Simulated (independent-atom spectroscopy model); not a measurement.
Calculated: specular X-ray reflectivity by Parratt recursion with Névot-Croce roughness and Henke factors; no beam divergence or background; θ is the grazing angle of incidence, not 2θ. Photon energy 10000 eV (λ = 1.2398 Å).

Q: A film of In lies on SiO₂ (density 2.2 g/cm³, roughness 0.41 nm). What thickness, density and surface roughness give this curve?

| θ (°) | log₁₀ R |
| --- | --- |
| 0.07 | -0.02 |
| 0.09 | -0.02 |
| 0.11 | -0.03 |
| 0.13 | -0.03 |
| 0.15 | -0.04 |
| 0.17 | -0.05 |
| 0.19 | -0.06 |
| 0.21 | -0.07 |
| 0.23 | -0.10 |
| 0.25 | -0.14 |
| 0.27 | -0.29 |
| 0.29 | -0.60 |
| 0.31 | -1.03 |
| 0.33 | -1.02 |
| 0.35 | -1.48 |
| 0.37 | -1.25 |
| 0.39 | -1.83 |
| 0.41 | -1.59 |
| 0.43 | -1.67 |
| 0.45 | -2.27 |
| 0.47 | -1.81 |
| 0.49 | -2.00 |
| 0.51 | -2.55 |
| 0.53 | -2.05 |
| 0.55 | -2.21 |
| 0.57 | -2.84 |
| 0.59 | -2.30 |
| 0.61 | -2.36 |
| 0.63 | -3.05 |
| 0.65 | -2.58 |
| 0.67 | -2.48 |
| 0.69 | -3.08 |
| 0.71 | -2.93 |
| 0.73 | -2.63 |
| 0.75 | -3.01 |
| 0.77 | -3.36 |
| 0.79 | -2.82 |
| 0.81 | -2.97 |
| 0.83 | -3.68 |
| 0.85 | -3.10 |

A: The curve was made with thickness 49.8 nm, density 6.32 g/cm³ and roughness 0.33 nm. In a fit the fringe spacing fixes the thickness, the fringe contrast, and the critical angle where the film's is the higher one, the density, and the decay at high angle the roughness. Three successive clear minima on this grid, from 0.69° to 0.83°, give λ/(2Δsin θ) ≈ 51 nm without a refraction correction.
